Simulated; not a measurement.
Input:

Input:
```yaml
crystal:
  lattice:
    - [7.0237348892, 0.0, 0.0]
    - [0.0, 7.0237348892, 0.0]
    - [0.0, 0.0, 7.2999829779]
  atoms:
    - { symbol: In, position: [0.1551966414, 0.1551966414, 0.2636025765] }
    - { symbol: In, position: [0.8448033586, 0.8448033586, 0.7363974235] }
    - { symbol: In, position: [0.3448033586, 0.6551966414, 0.7636025765] }
    - { symbol: In, position: [0.6551966414, 0.3448033586, 0.2363974235] }
    - { symbol: In, position: [0.8448033586, 0.8448033586, 0.2636025765] }
    - { symbol: In, position: [0.1551966414, 0.1551966414, 0.7363974235] }
    - { symbol: In, position: [0.6551966414, 0.3448033586, 0.7636025765] }
    - { symbol: In, position: [0.3448033586, 0.6551966414, 0.2363974235] }
    - { symbol: In, position: [0.5, 0.0, 0.0] }
    - { symbol: In, position: [0.5, 0.0, 0.5] }
    - { symbol: In, position: [0.0, 0.5, 0.5] }
    - { symbol: In, position: [0.0, 0.5, 0.0] }
    - { symbol: Ru, position: [0.6559847297, 0.6559847297, 0.0] }
    - { symbol: Ru, position: [0.3440152703, 0.3440152703, 0.0] }
    - { symbol: Ru, position: [0.8440152703, 0.1559847297, 0.5] }
    - { symbol: Ru, position: [0.1559847297, 0.8440152703, 0.5] }
kpoints:
  mp_grid: { grid: [4, 4, 4] }
  band_path:
    path:
      - [[0.0, 0.0, 0.0], [0.0, 0.5, 0.0], [0.5, 0.5, 0.0], [0.0, 0.0, 0.0], [0.0, 0.0, 0.5], [0.0, 0.5, 0.5], [0.5, 0.5, 0.5], [0.0, 0.0, 0.5]]  # Γ-X-M-Γ-Z-R-A-Z
      - [[0.0, 0.5, 0.0], [0.0, 0.5, 0.5]]  # X-R
      - [[0.5, 0.5, 0.0], [0.5, 0.5, 0.5]]  # M-A
      - [VBM, CBM]
    npoints: 7
hamiltonian:
  xc: r2scan
  pseudopotentials: { paw: { folder: ./paw }, kind: paw }
scf:
  n_extra_bands: 32
  convergence: { dr2_threshold: 0.0000000001 }
  occupations: { method: fixed }
checkpoint: { write: static.run }
output:
  forces: true
  stress: true
  eigenvalues: true
  cutoff_correction: 700 eV
  dos:
    e_range: [-15.0, 12.0]
    de: 0.05
    nscf_kmesh: { grid: [6, 6, 6] }
    projected: { site_lists: { cell: [In, Ru] } }
```

Output (shortened):

```
Pseudopotential: In, paw, valence charge 13
Pseudopotential: Ru, paw, valence charge 16
Functional definition: r2SCAN
Crystal: 16 atoms, lattice volume = 360.129 Å³
Basis set: ecut = 500 eV, 9175 PW (Γ), exchange–correlation on 216×216×216 points (64 copies of the dense FFT grid, shifted against one another)
Bands: 142, of which v1, the nominal top of the filled ones, is band 110 counted from 1 (109 counted from 0)
Symmetry: 16 space group operations
Space group: P42/mnm (ITA 136), of the structure as read, at distance tolerance 7.1e-5 Å
k-points: 18 of 64
SCF iter   1: F=—  HF=-90912.651651 eV  |F-HF|=—  |Δ(HF+E_count)|=         —  Δρ=7.28e-2  dr2=2.34e1  dr2_τ=8.20e-1  ethr=3.10e-3  ⟨swp⟩=4.7  Hψ=7931  notcnv=0  defer=535
preconditioner: auto → Resta (q_TF=auto, 2.513 Å⁻¹)
SCF iter   2: F=—  HF=-90911.554395 eV  |F-HF|=—  |Δ(HF+E_count)|=    1.10e0  Δρ=4.47e-2  dr2=1.88e1  dr2_τ=2.36e0  ethr=3.10e-3  ⟨swp⟩=2.8  Hψ=5081  notcnv=0  defer=530
SCF iter   3: F=—  HF=-90909.418861 eV  |F-HF|=—  |Δ(HF+E_count)|=    2.14e0  Δρ=1.95e-2  dr2=1.68e0  dr2_τ=4.64e-2  ethr=3.10e-3  ⟨swp⟩=2.0  Hψ=3401  notcnv=0  defer=479
SCF iter   4: F=—  HF=-90909.406898 eV  |F-HF|=—  |Δ(HF+E_count)|=   1.20e-2  Δρ=2.61e-3  dr2=2.83e-2  dr2_τ=1.37e-3  ethr=7.65e-4  ⟨swp⟩=2.1  Hψ=4037  notcnv=0  defer=526
SCF iter   5: F=—  HF=-90909.416005 eV  |F-HF|=—  |Δ(HF+E_count)|=   9.11e-3  Δρ=8.32e-4  dr2=4.22e-3  dr2_τ=4.27e-4  ethr=1.29e-5  ⟨swp⟩=2.2  Hψ=3070  notcnv=0  defer=539
SCF iter   6: F=—  HF=-90909.416973 eV  |F-HF|=—  |Δ(HF+E_count)|=   9.68e-4  Δρ=2.44e-4  dr2=2.39e-4  dr2_τ=9.02e-6  ethr=1.92e-6  ⟨swp⟩=2.6  Hψ=3649  notcnv=0  defer=539
SCF iter   7: F=—  HF=-90909.417066 eV  |F-HF|=—  |Δ(HF+E_count)|=   9.22e-5  Δρ=5.74e-5  dr2=1.47e-5  dr2_τ=7.38e-7  ethr=1.09e-7  ⟨swp⟩=2.2  Hψ=2968  notcnv=0  defer=471
SCF iter   8: F=—  HF=-90909.417486 eV  |F-HF|=—  |Δ(HF+E_count)|=   4.20e-4  Δρ=1.48e-5  dr2=7.14e-7  dr2_τ=3.01e-8  ethr=6.68e-9  ⟨swp⟩=2.0  Hψ=4114  notcnv=0  defer=468
SCF iter  13: F=-90909.417487 eV  HF=-90909.417487 eV  |F-HF|=1.31e-10  |Δ(HF+E_count)|=  2.91e-11  Δρ=1.08e-7  dr2=8.10e-11  dr2_τ=5.05e-12  ethr=1.00e-12  ⟨swp⟩=3.0  Hψ=7408  notcnv=0
SCF 1 converged in 13 iterations: F = -90909.417487 eV  dr2 = 8.10e-11
NSCF: frozen V_eff on 40 k-points
NSCF: frozen V_eff on 40 k-points
NSCF: frozen V_eff on 40 k-points
NSCF: frozen V_eff on 40 k-points
NSCF: frozen V_eff on 12 k-points
NSCF: frozen V_eff on 8 k-points
NSCF: frozen V_eff on 21 k-points
NSCF: frozen V_eff on 7 k-points
NSCF: frozen V_eff on 25 k-points
NSCF: frozen V_eff on 4 k-points
NSCF: frozen V_eff on 19 k-points
NSCF: frozen V_eff on 13 k-points
NSCF: frozen V_eff on 19 k-points
NSCF: frozen V_eff on 2 k-points
NSCF: frozen V_eff on 74 k-points
NSCF: frozen V_eff on 40 k-points
SCF converged after 13 iterations
Free energy (F): -90909.417487 eV
Harris-Foulkes:  -90909.417487 eV  (|F-HF|=1.31e-10)
Internal energy: -90909.417487 eV  (E = F + TS)
E sigma→0 (E₀):  -90909.417487 eV
Estimated correction to a cutoff of 700 eV: -0.008025 eV
Fermi energy:    12.004247 eV
--- Per-component energies (eV) ---
  E_band       = -965.354214
  E_kinetic    = 4466.579712
  E_local      = -21007.677746  (includes V_loc(G=0)·N_el)
  E_nonlocal   = 5587.772655
  E_hartree    = 8281.276213
  E_xc         = -2239.360691
  E_vxc        = -2104.907577  (∫ρ·V_xc dr)
  E_paw        = -64901.754132  (= ΣΔE_a)
  E_vpaw       = -4620.331224  (= ΣTr[D̂ρ^β])
  E_aug_tail   = 0.001537  (compensation charges beyond the density's cutoff)
  E_vtau       = 150.656970  (kinetic-family band-sum trace: ∫τ·v_τ [+ j·A + Jᵃ·Aᵃ] dr)
  E_ewald      = -21106.597821
  E_core_change = 10.342786  (= ΣΔE_core)
  E_smearing   =  0.000000  (= −TS)
  E_closure    = 0.000000  (closes the sum)
  Σ components = -90909.417487   (vs F -90909.417487, Δ=0.00e0)
  [band-id]    e_kinetic+e_local+e_nonlocal+2·e_hartree+e_vxc+e_vpaw+e_augmentation_tail+e_vtau = -965.353247   (vs E_band -965.354214, Δ=9.67e-4)
--- Forces (eV/Å), atoms counted from 1 ---
  atom   1  In    -0.00006439    -0.00006439     0.00007371
  atom   2  In     0.00006439     0.00006439    -0.00007371
  atom   3  In     0.00006439    -0.00006439     0.00007371
  atom   4  In    -0.00006439     0.00006439    -0.00007371
  atom   5  In     0.00006439     0.00006439     0.00007371
  atom   6  In    -0.00006439    -0.00006439    -0.00007371
  atom   7  In    -0.00006439     0.00006439     0.00007371
  atom   8  In     0.00006439    -0.00006439    -0.00007371
  atom   9  In     0.00000000     0.00000000     0.00000000
  atom  10  In     0.00000000     0.00000000     0.00000000
  atom  11  In     0.00000000     0.00000000     0.00000000
  atom  12  In     0.00000000     0.00000000     0.00000000
  atom  13  Ru    -0.00033082    -0.00033082     0.00000000
  atom  14  Ru     0.00033082     0.00033082     0.00000000
  atom  15  Ru     0.00033082    -0.00033082     0.00000000
  atom  16  Ru    -0.00033082     0.00033082     0.00000000
  max |Σ_I F_I| component: 2.17e-17 eV/Å
--- Stress (GPa, compression-positive) ---
        0.000286       0.000000       0.000000
        0.000000       0.000286       0.000000
        0.000000       0.000000      -0.002991
  P = ⅓ Tr σ = -0.0008 GPa (-0.008 kbar)
--- Band table (eV; the first three rows and the last of 18) ---
  k-point 0: bands = ["-61.9417", "-61.9415", "-61.9363", "-61.9363", "-31.2392", "-31.2392", "-31.2353", "-31.2349", "-31.2273", "-31.2246", "-31.2036", "-31.2010", "-31.1948", "-31.1948", "-31.1517", "-31.1517", "-3.0592", "-3.0592", "-3.0545", "-3.0328", …
  k-point 1: bands = ["-61.9417", "-61.9416", "-61.9363", "-61.9363", "-31.2392", "-31.2392", "-31.2352", "-31.2350", "-31.2269", "-31.2250", "-31.2032", "-31.2014", "-31.1948", "-31.1948", "-31.1517", "-31.1517", "-3.0485", "-3.0485", "-3.0267", "-3.0123", …
  k-point 2: bands = ["-61.9416", "-61.9416", "-61.9363", "-61.9363", "-31.2392", "-31.2392", "-31.2351", "-31.2351", "-31.2259", "-31.2259", "-31.2023", "-31.2023", "-31.1948", "-31.1948", "-31.1517", "-31.1517", "-3.0355", "-3.0355", "-2.9711", "-2.9711", …
  k-point 17: bands = ["-61.9415", "-61.9415", "-61.9364", "-61.9364", "-31.2425", "-31.2425", "-31.2318", "-31.2318", "-31.2255", "-31.2255", "-31.2023", "-31.2023", "-31.1947", "-31.1947", "-31.1522", "-31.1522", "-3.0215", "-3.0215", "-2.9858", "-2.9858", …
```

Cost: around 28 core-minutes (rough) on shared cores.

Space group P4_2/mnm. The workflow started from a Materials Project entry (that database holds measured and hypothetical structures alike); the Crystallography Open Database copy checked does not list it. Its standing as an ambient phase is unchecked. Symmetry was held in the r²SCAN relaxation; whether a distortion lowers the energy is not shown. The run is not spin-polarised. Scalar-relativistic: spin–orbit coupling is off unless named, which matters more the heavier the elements.

Potentials: the earlier of the program's two PAW sets. The files were generated under PBE; for other functionals the program regenerates the frozen cores, and for LDA and PBEsol the local potential too.

The program is a plane-wave DFT code.
